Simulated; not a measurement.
Here is the system:

BaS:
```yaml
crystal:
  lattice:
    - [0.00000, 3.20412, 3.20412]
    - [3.20412, 0.00000, 3.20412]
    - [3.20412, 3.20412, 0.00000]
  atoms:
    - { symbol: Ba, position: [0.00000, 0.00000, 0.00000] }
    - { symbol: S, position: [0.50000, 0.50000, 0.50000] }
```

This is the HSE06-relaxed structure.

Q: All from DFT-HSE06 with PAW potentials, unless another level is named. Estimate the Bader charges.

A: Ba +1.47, S -1.47 e.

Space group Fm-3m (rock salt). The cell was relaxed with HSE06 under the symmetry of its start. Spin–orbit coupling is left out wherever it is not named.

Potentials: the later of the program's two PAW sets.
